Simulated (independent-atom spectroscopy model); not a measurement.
## Ion backscattering of Na₃CuO₂

Material: Na₃CuO₂, density 2.752 g/cm³ (from a DFT-relaxed cell). Calculated for a thin film: kinematic factor at the mean atomic weight, Rutherford cross section in the laboratory frame with L'Ecuyer screening, area = atoms × cross section. Energy loss, isotope splitting and nuclear resonances are left out, resolution is ideal, and atoms about as light as the ion give no peak.

Input settings:

```yaml
task: "rbs"
elements: ["Na", "Cu", "O"]
counts: [3, 1, 2]
density: 2.752   # g/cm^3
ion: "He"
ion_energy: 2.0   # MeV
scattering_angle: 170   # deg
```

Conditions: 2 MeV ⁴He ions, scattering angle 170°.

```
energy (keV)  assignment  relative intensity  kinematic factor  cross section (b/sr)
         725           O                13.6            0.3625                0.0741
         995          Na                41.1            0.4974                 0.150
        1557          Cu               100.0            0.7785                  1.09
```

**Question.** How do the shares of the listed intensity compare with the atomic fractions?

**Answer.** Cu: 64.7 % of the intensity, 16.7 % of the atoms; Na: 26.6 % of the intensity, 50.0 % of the atoms; O: 8.8 % of the intensity, 33.3 % of the atoms. The Rutherford cross section grows roughly as Z².
